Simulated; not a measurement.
CsCl-type PaSb

Method: PBE+U (U_eff = 3 eV on Pa 5f), scalar-relativistic; collinear spin; PAW, 420 eV, 10×10×10 k-mesh, Gaussian smearing of 0.05 eV. The datasets are the program's generated set soft_2.

```
Pa Sb
1.0
     3.81883    0.00000    0.00000
     0.00000    3.81883    0.00000
     0.00000    0.00000    3.81883
Pa Sb
1 1
Direct
  0.00000 0.00000 0.00000
  0.50000 0.50000 0.50000
```

This is a trial structure: such lanthanide and actinide compounds mostly take the rock-salt structure.

Starting moments: Pa 1.3 μB on each such atom, all parallel.

Two runs on this cell, alike but for how the open shells were started and searched, both converged. The ends of their outputs, energies left out:

Run A:

```
Magnetization: 0.5424 μB (14.2712 up, 13.7288 down)
Absolute magnetization: 0.6562 μB (∫|ρ↑−ρ↓|, with the PAW one-centre terms)
Per-site moments (μB) at R_I (Å): [(0.50526, 1.36422), (-0.05069, 1.36422)]
Entropy (-TS):   -0.004522 eV (-2.261 meV/atom)
Fermi energy:    14.764486 eV
--- Stress (GPa, compression-positive) ---
       -5.557048       0.000000       0.000000
        0.000000      -5.557048       0.000000
        0.000000       0.000000      -5.557048
  P = ⅓ Tr σ = -5.5570 GPa (-55.570 kbar)
--- Löwdin populations: 2 sites ---
  site symbol       q [e]    m [muB]
     0     Pa     13.3269     0.6283
     1     Sb     14.6297    -0.0860
--- Occupation matrices: 1 shell (run DFT+U table (all-electron-ortho-atomic); ε = 7.89e-4) ---
  Pa0 f_5F up     Tr n = 0.8846  λ = 0.026 0.026 0.026 0.186 0.186 0.186 0.250  [3× z(x2-y2) 0.33 (T2u 1.00) T2u(1.00) | 3× z3 0.33 (T1u 1.00) T1u(1.00) | xyz 1.00 (A2u 1.00) A2u(1.00)]
  Pa0 f_5F dn     Tr n = 0.3802  λ = 0.024 0.024 0.024 0.047 0.047 0.047 0.166  [3× z(x2-y2) 0.33 (T2u 1.00) T2u(1.00) | 3× z3 0.33 (T1u 1.00) T1u(1.00) | xyz 1.00 (A2u 1.00) A2u(1.00)]
```

Run B:

```
Magnetization: 1.4838 μB (14.7419 up, 13.2581 down)
Absolute magnetization: 1.5581 μB (∫|ρ↑−ρ↓|, with the PAW one-centre terms)
Per-site moments (μB) at R_I (Å): [(1.18860, 1.36422), (-0.02611, 1.36422)]
Entropy (-TS):   -0.001283 eV (-0.642 meV/atom)
Fermi energy:    14.727464 eV
--- Stress (GPa, compression-positive) ---
        0.000137      -0.241030       0.241030
       -0.241030       0.000137       0.241030
        0.241030       0.241030       0.000137
  P = ⅓ Tr σ = 0.0001 GPa (0.001 kbar)
--- Löwdin populations: 2 sites ---
  site symbol       q [e]    m [muB]
     0     Pa     13.2101     1.5390
     1     Sb     14.7467    -0.0604
--- Occupation matrices: 1 shell (run DFT+U table (all-electron-ortho-atomic); ε = 6.77e-3) ---
  Pa0 f_5F up     Tr n = 1.2515  λ = 0.020 0.022 0.022 0.049 0.049 0.136 0.953  [3× z(x2-y2) 0.33 (T2u 1.00) T2u(1.00) | 2× z3 0.33 (T1u 1.00) T1u(1.00) | xyz 1.00 (A2u 1.00) A2u(1.00) | z3 0.33 (T1u 1.00) T1u(1.00)]
  Pa0 f_5F dn     Tr n = 0.2151  λ = 0.016 0.018 0.018 0.018 0.022 0.022 0.101  [6× z(x2-y2) 0.17 (T2u 0.50) T2u(0.50) | xyz 1.00 (A2u 1.00) A2u(1.00)]
```

Task: Which run ended in a state above the other, and by how much?

Result: Run A, by 276 meV/atom. The Hubbard penalty (U/2) Σ λ(1 − λ), summed over the shells' natural occupations, is 1.59 eV in it and 0.78 eV in the other, beside a total difference of 0.55 eV a cell: fractional occupations explain most of it. In the program's symmetry labels (of the site's group or the nearest higher one, in the neighbours' frame), the partly filled channel of Pa holds 0.6 in T1u in the higher state and 1.0 in T1u in the lower.

Task: How was each started, and what does that suggest?

Result: The higher one: from atoms, symmetry kept, no search for lower states. The lower one: carried from the relaxation. That state was reached by 3 of 5 converged starts: carried from the relaxation; from atoms, default search; from atoms, wider search. Convergence alone doesn't show that the lowest state was found, so several starts are run and the lowest energy is kept. Here keeping the full symmetry without a search trapped the shell.

λ are the eigenvalues of the shell's occupation matrix; the brackets give the leading real orbital and the representation of each set, with weights.

These numbers lack spin–orbit coupling. The order of the orbitals lowers the symmetry, along an axis that is one of several equivalent ones. Site moments are of spin, integrated over atomic spheres. Outside insulating oxides and halides a U of this size tends to overlocalise the f electrons and swell the cell by several per cent or more; the magnetism that it makes in a metal isn't a prediction either.

The cell was relaxed in the lower state; the higher one stands under stress here and would win part of the difference back by relaxing.

Cost: 6 of the runs behind this (inputs of 2 atoms) took 10 s to 2.5 min of wall time each (median 56 s), on 2 threads (processor not recorded). The program was a development build.
